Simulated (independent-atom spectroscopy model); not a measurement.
**X-ray reflectivity of Cr / GaN**

Calculated: specular X-ray reflectivity by Parratt recursion with Névot-Croce roughness and Henke factors; no beam divergence or background; θ is the grazing angle of incidence, not 2θ. Photon energy 8047.8 eV; layers from the top.

| layer | density (g/cm³) | thickness (nm) | roughness of its top (nm) |
| --- | --- | --- | --- |
| Cr | 6.96 | 2.44 | 0.74 |
| GaN | 6.15 | substrate | 0.59 |

| θ (°) | log₁₀ R |
| --- | --- |
| 0.1 | -0.02 |
| 0.15 | -0.03 |
| 0.2 | -0.05 |
| 0.25 | -0.07 |
| 0.3 | -0.10 |
| 0.35 | -0.56 |
| 0.4 | -1.10 |
| 0.45 | -1.42 |
| 0.5 | -1.66 |
| 0.55 | -1.86 |
| 0.6 | -2.04 |
| 0.65 | -2.20 |
| 0.7 | -2.35 |
| 0.75 | -2.50 |
| 0.8 | -2.63 |
| 0.85 | -2.77 |
| 0.9 | -2.90 |
| 0.95 | -3.03 |
| 1 | -3.16 |
| 1.05 | -3.29 |
| 1.1 | -3.43 |
| 1.15 | -3.57 |
| 1.2 | -3.71 |
| 1.25 | -3.85 |
| 1.3 | -3.99 |
| 1.35 | -4.15 |
| 1.4 | -4.30 |
| 1.45 | -4.46 |
| 1.5 | -4.63 |
| 1.55 | -4.80 |
| 1.6 | -4.98 |
| 1.65 | -5.16 |
| 1.7 | -5.35 |
| 1.75 | -5.55 |
| 1.8 | -5.74 |
| 1.85 | -5.94 |
| 1.9 | -6.13 |
| 1.95 | -6.30 |
| 2 | -6.45 |
| 2.05 | -6.58 |
| 2.1 | -6.67 |
| 2.15 | -6.75 |
| 2.2 | -6.82 |
| 2.25 | -6.88 |
| 2.3 | -6.94 |
| 2.35 | -7.01 |
| 2.4 | -7.08 |
| 2.45 | -7.16 |
| 2.5 | -7.25 |
| 2.55 | -7.34 |
| 2.6 | -7.45 |
| 2.65 | -7.56 |
| 2.7 | -7.68 |
| 2.75 | -7.80 |
| 2.8 | -7.93 |
| 2.85 | -8.07 |
| 2.9 | -8.22 |
| 2.95 | -8.38 |
| 3 | -8.54 |
| 3.05 | -8.71 |

The reflectivity stays below one half from 0.35° on. Away from its ends the grid shows no minima deeper than 0.02 in log₁₀ R, and log₁₀ R is -8.7 at 3.05°.
